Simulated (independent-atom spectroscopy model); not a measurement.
# X-ray reflectivity of GaN / Al₂O₃ / GaAs

Simulated: specular X-ray reflectivity by Parratt recursion with Névot-Croce roughness and Henke factors; no beam divergence or background; θ is the grazing angle of incidence, not 2θ. Photon energy 17479.3 eV; layers from the top.

```csv
layer,density (g/cm³),thickness (nm),roughness of its top (nm)
GaN,5.59,9.02,0.75
Al₂O₃,3.64,29.8,0.63
GaAs,5.32,substrate,0.25
```

| θ (°) | log₁₀ R |
| --- | --- |
| 0.06 | -0.02 |
| 0.07 | -0.02 |
| 0.08 | -0.02 |
| 0.09 | -0.03 |
| 0.1 | -0.03 |
| 0.11 | -0.04 |
| 0.12 | -0.05 |
| 0.13 | -0.11 |
| 0.14 | -0.12 |
| 0.15 | -0.68 |
| 0.16 | -0.53 |
| 0.17 | -0.56 |
| 0.18 | -0.90 |
| 0.19 | -1.17 |
| 0.2 | -1.10 |
| 0.21 | -1.20 |
| 0.22 | -1.56 |
| 0.23 | -2.02 |
| 0.24 | -1.97 |
| 0.25 | -1.95 |
| 0.26 | -2.27 |
| 0.27 | -2.99 |
| 0.28 | -2.68 |
| 0.29 | -2.38 |
| 0.3 | -2.46 |
| 0.31 | -2.80 |
| 0.32 | -2.81 |
| 0.33 | -2.50 |
| 0.34 | -2.40 |
| 0.35 | -2.53 |
| 0.36 | -2.81 |
| 0.37 | -2.92 |
| 0.38 | -2.75 |
| 0.39 | -2.69 |
| 0.4 | -2.83 |
| 0.41 | -3.19 |
| 0.42 | -3.52 |
| 0.43 | -3.35 |
| 0.44 | -3.25 |
| 0.45 | -3.42 |
| 0.46 | -4.01 |
| 0.47 | -4.56 |
| 0.48 | -3.85 |
| 0.49 | -3.69 |
| 0.5 | -3.90 |
| 0.51 | -4.51 |
| 0.52 | -4.18 |
| 0.53 | -3.74 |
| 0.54 | -3.63 |
| 0.55 | -3.79 |
| 0.56 | -4.18 |
| 0.57 | -4.24 |
| 0.58 | -3.90 |
| 0.59 | -3.77 |
| 0.6 | -3.88 |
| 0.61 | -4.26 |
| 0.62 | -4.79 |
| 0.63 | -4.48 |
| 0.64 | -4.23 |
| 0.65 | -4.28 |

The reflectivity stays below one half from 0.15° on. Away from its ends the grid shows 11 minima deeper than 0.02 in log₁₀ R, and log₁₀ R is -4.3 at 0.65°.
